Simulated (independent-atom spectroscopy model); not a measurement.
## X-ray reflectivity of MoS₂ / Si

Model calculation of the specular X-ray reflectivity by Parratt recursion with Névot-Croce roughness and Henke factors; no beam divergence or background; θ is the grazing angle of incidence, not 2θ. Photon energy 6930.3 eV; layers from the top.

```csv
layer,density (g/cm³),thickness (nm),roughness of its top (nm)
MoS₂,4.79,26.4,0.41
Si,2.33,substrate,0.7
```

(θ (°), log₁₀ R): (0.090, -0.02), (0.130, -0.02), (0.170, -0.03), (0.210, -0.04), (0.250, -0.06), (0.290, -0.08), (0.330, -0.14), (0.370, -0.40), (0.410, -1.25), (0.450, -1.02), (0.490, -1.38), (0.530, -2.07), (0.570, -1.73), (0.610, -1.73), (0.650, -2.16), (0.690, -2.65), (0.730, -2.29), (0.770, -2.23), (0.810, -2.53), (0.850, -3.07), (0.890, -2.85), (0.930, -2.65), (0.970, -2.78), (1.010, -3.23), (1.050, -3.42), (1.090, -3.10), (1.130, -3.05), (1.170, -3.30), (1.210, -3.73), (1.250, -3.62), (1.290, -3.40), (1.330, -3.45), (1.370, -3.76), (1.410, -4.05), (1.450, -3.83), (1.490, -3.70), (1.530, -3.83), (1.570, -4.16), (1.610, -4.27), (1.650, -4.07), (1.690, -4.01), (1.730, -4.19), (1.770, -4.48), (1.810, -4.48), (1.850, -4.31), (1.890, -4.32), (1.930, -4.52), (1.970, -4.74), (2.010, -4.68), (2.050, -4.57)

The reflectivity stays below one half from 0.37° on. Away from its ends the grid shows 10 minima deeper than 0.02 in log₁₀ R, and log₁₀ R is -4.6 at 2.05°.
